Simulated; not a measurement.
Input file for the program:

Input:
```yaml
crystal:
  lattice:
    - [2.1634363608, 1.2490605653, 10.5921838861]
    - [-2.1634363608, 1.2490605653, 10.5921838861]
    - [0.0, -2.4981211306, 10.5921838861]
  atoms:
    - { symbol: Bi, position: [0.6081445826, 0.6081445826, 0.6081445826] }
    - { symbol: Bi, position: [0.3918554174, 0.3918554174, 0.3918554174] }
    - { symbol: Te, position: [0.2197425379, 0.2197425379, 0.2197425379] }
    - { symbol: Te, position: [0.7802574621, 0.7802574621, 0.7802574621] }
    - { symbol: Se, position: [0.0, 0.0, 0.0] }
kpoints:
  mp_grid: { grid: [8, 8, 8] }
  band_path:
    path:
      - [[0.0, 0.0, 0.0], [0.5, 0.5, 0.5], [0.8240628002, 0.1759371998, 0.5]]  # Γ-T-H_2
      - [[0.5, -0.1759371998, 0.1759371998], [0.5, 0.0, 0.0], [0.0, 0.0, 0.0], [0.3379685999, -0.3379685999, 0.0]]  # H_0-L-Γ-S_0
      - [[0.6620314001, 0.0, 0.3379685999], [0.5, 0.0, 0.5], [0.0, 0.0, 0.0]]  # S_2-F-Γ
      - [VBM, CBM]
    npoints: 16
hamiltonian:
  xc: r2scan
  pseudopotentials: { kind: paw }
scf:
  n_extra_bands: 10
  convergence: { dr2_threshold: 0.0000000001 }
  occupations: { method: fixed }
checkpoint: { write: static.run }
output:
  forces: true
  stress: true
  eigenvalues: true
  cutoff_correction: 700 eV
  dos:
    e_range: [-15.0, 12.0]
    de: 0.05
    nscf_kmesh: { grid: [11, 11, 11] }
    projected: { site_lists: { cell: [Bi, Se, Te] } }
```

Output (shortened):

```
basis.fft_grid_basis auto: the FFT boxes are laid along the combinations [[1, 0, -1], [0, 1, -1], [0, 0, 1]] of the cell's own vectors, 4.327, 4.327 and 10.883 …
Pseudopotential: Bi, paw, valence charge 15
Pseudopotential: Te, paw, valence charge 16
Pseudopotential: Se, paw, valence charge 16
Functional definition: r2SCAN
Crystal: 5 atoms, lattice volume = 171.737 Å³
Basis set: ecut = 500 eV, 4341 PW (Γ), FFT grids on a1−a3, a2−a3, a3, exchange–correlation on 128×128×320 points (64 copies of the dense FFT grid, shifted against one another)
Bands: 49, of which v1, the nominal top of the filled ones, is band 39 counted from 1 (38 counted from 0)
Symmetry: 12 space group operations
Space group: R-3m (ITA 166), of the structure as read, at distance tolerance 5.6e-5 Å
k-points: 65 of 512
SCF iter   1: F=—  HF=-44291.585538 eV  |F-HF|=—  |Δ(HF+E_count)|=         —  Δρ=3.68e-3  dr2=3.31e-2  dr2_τ=8.36e-3  ethr=1.77e-3  ⟨swp⟩=4.9  Hψ=11045  notcnv=0  defer=464
preconditioner: auto → Resta (q_TF=auto, 2.392 Å⁻¹)
SCF iter   2: F=—  HF=-44291.596091 eV  |F-HF|=—  |Δ(HF+E_count)|=   1.06e-2  Δρ=1.89e-3  dr2=6.09e-3  dr2_τ=2.50e-4  ethr=4.25e-5  ⟨swp⟩=2.6  Hψ=6428  notcnv=0  defer=515
SCF iter   3: F=—  HF=-44291.597052 eV  |F-HF|=—  |Δ(HF+E_count)|=   9.61e-4  Δρ=6.34e-4  dr2=8.77e-4  dr2_τ=3.22e-5  ethr=7.81e-6  ⟨swp⟩=3.0  Hψ=5666  notcnv=0  defer=515
SCF iter   4: F=—  HF=-44291.597217 eV  |F-HF|=—  |Δ(HF+E_count)|=   1.65e-4  Δρ=2.76e-4  dr2=3.99e-4  dr2_τ=3.99e-6  ethr=1.12e-6  ⟨swp⟩=2.0  Hψ=4561  notcnv=0  defer=515
SCF iter   5: F=—  HF=-44291.597219 eV  |F-HF|=—  |Δ(HF+E_count)|=   2.08e-6  Δρ=1.06e-4  dr2=5.37e-5  dr2_τ=3.68e-7  ethr=5.12e-7  ⟨swp⟩=1.7  Hψ=3262  notcnv=0  defer=400
SCF iter   6: F=—  HF=-44291.597225 eV  |F-HF|=—  |Δ(HF+E_count)|=   6.36e-6  Δρ=3.28e-5  dr2=2.97e-6  dr2_τ=4.81e-8  ethr=6.88e-8  ⟨swp⟩=1.5  Hψ=3042  notcnv=0  defer=282
SCF iter   7: F=—  HF=-44291.597277 eV  |F-HF|=—  |Δ(HF+E_count)|=   5.17e-5  Δρ=7.28e-6  dr2=1.00e-7  dr2_τ=4.83e-9  ethr=3.80e-9  ⟨swp⟩=2.0  Hψ=3839  notcnv=0  defer=252
SCF iter   8: F=—  HF=-44291.597277 eV  |F-HF|=—  |Δ(HF+E_count)|=   5.85e-8  Δρ=1.61e-6  dr2=4.59e-9  dr2_τ=6.78e-11  ethr=1.29e-10  ⟨swp⟩=2.0  Hψ=5528  notcnv=0  defer=252
SCF iter  10: F=-44291.597277 eV  HF=-44291.597277 eV  |F-HF|=4.37e-11  |Δ(HF+E_count)|=  1.75e-10  Δρ=8.36e-8  dr2=2.35e-11  dr2_τ=2.94e-13  ethr=1.00e-12  ⟨swp⟩=16.2  Hψ=19514  notcnv=0
SCF 1 converged in 10 iterations: F = -44291.597277 eV  dr2 = 2.35e-11
NSCF: frozen V_eff on 32 k-points
NSCF: frozen V_eff on 32 k-points
NSCF: frozen V_eff on 32 k-points
NSCF: frozen V_eff on 32 k-points
NSCF: frozen V_eff on 5 k-points
NSCF: frozen V_eff on 29 k-points
NSCF: frozen V_eff on 16 k-points
NSCF: frozen V_eff on 8 k-points
NSCF: frozen V_eff on 7 k-points
NSCF: frozen V_eff on 7 k-points
NSCF: frozen V_eff on 1 k-points
NSCF: frozen V_eff on 132 k-points
NSCF: frozen V_eff on 146 k-points
SCF converged after 10 iterations
Free energy (F): -44291.597277 eV
Harris-Foulkes:  -44291.597277 eV  (|F-HF|=4.37e-11)
Internal energy: -44291.597277 eV  (E = F + TS)
E sigma→0 (E₀):  -44291.597277 eV
Estimated correction to a cutoff of 700 eV: -0.003044 eV
Fermi energy:    7.774994 eV
--- Per-component energies (eV) ---
  E_band       = -1238.555447
  E_kinetic    = 1077.889892
  E_local      = -9062.118347  (includes V_loc(G=0)·N_el)
  E_nonlocal   = -90.316851
  E_hartree    = 4302.221027
  E_xc         = -610.630412
  E_vxc        = -641.932240  (∫ρ·V_xc dr)
  E_paw        = -32674.340710  (= ΣΔE_a)
  E_vpaw       = -1166.860166  (= ΣTr[D̂ρ^β])
  E_aug_tail   = -0.000824  (compensation charges beyond the density's cutoff)
  E_vtau       = 40.341016  (kinetic-family band-sum trace: ∫τ·v_τ [+ j·A + Jᵃ·Aᵃ] dr)
  E_ewald      = -7234.857087
  E_core_change = 0.556035  (= ΣΔE_core)
  E_smearing   =  0.000000  (= −TS)
  E_closure    =  0.000000  (closes the sum)
  Σ components = -44291.597277   (vs F -44291.597277, Δ=0.00e0)
  [band-id]    e_kinetic+e_local+e_nonlocal+2·e_hartree+e_vxc+e_vpaw+e_augmentation_tail+e_vtau = -1238.555466   (vs E_band -1238.555447, Δ=-1.84e-5)
--- Forces (eV/Å), atoms counted from 1 ---
  atom   1  Bi     0.00000000     0.00000000     0.00099366
  atom   2  Bi     0.00000000     0.00000000    -0.00099366
  atom   3  Te     0.00000000     0.00000000     0.00004064
  atom   4  Te     0.00000000     0.00000000    -0.00004064
  atom   5  Se     0.00000000     0.00000000     0.00000000
  max |Σ_I F_I| component: 0.0 eV/Å
--- Stress (GPa, compression-positive) ---
       -0.002433       0.000000       0.000000
        0.000000      -0.002433       0.000000
        0.000000       0.000000      -0.000567
  P = ⅓ Tr σ = -0.0018 GPa (-0.018 kbar)
--- Band table (eV; the first three rows and the last of 65) ---
  k-point 0: bands = ["-40.0363", "-40.0344", "-40.0344", "-40.0204", "-40.0204", "-29.2925", "-29.2925", "-29.2921", "-29.2921", "-29.2813", "-29.2813", "-29.2809", "-29.2809", "-29.2752", "-29.2750", "-15.9202", "-15.9202", "-15.9178", "-15.9178", …
  k-point 1: bands = ["-40.0363", "-40.0344", "-40.0344", "-40.0204", "-40.0203", "-29.2925", "-29.2923", "-29.2921", "-29.2919", "-29.2813", "-29.2813", "-29.2809", "-29.2808", "-29.2751", "-29.2749", "-15.9218", "-15.9189", "-15.9180", "-15.9156", …
  k-point 2: bands = ["-40.0363", "-40.0344", "-40.0344", "-40.0203", "-40.0203", "-29.2924", "-29.2921", "-29.2918", "-29.2914", "-29.2815", "-29.2813", "-29.2811", "-29.2807", "-29.2748", "-29.2746", "-15.9264", "-15.9224", "-15.9134", "-15.9111", …
  k-point 64: bands = ["-40.0363", "-40.0344", "-40.0344", "-40.0204", "-40.0204", "-29.2925", "-29.2925", "-29.2921", "-29.2921", "-29.2813", "-29.2813", "-29.2808", "-29.2808", "-29.2752", "-29.2750", "-15.9202", "-15.9202", "-15.9178", "-15.9178", …
```

Cost: around 5 core-minutes (rough) on shared cores.

The workflow started from a Materials Project entry (that database holds measured and hypothetical structures alike); the Crystallography Open Database copy checked does not list it. Its standing as an ambient phase is unchecked. The cell was relaxed with r²SCAN under the symmetry of its start; its stability against distortions is not shown here. A crystal of weakly bound layers computed without a dispersion correction: the cell and the soft elastic constants depend strongly on that. Scalar-relativistic: spin–orbit coupling is off unless named, which matters more the heavier the elements.

Potentials: the later of the program's two PAW sets.

The program is a plane-wave DFT code.
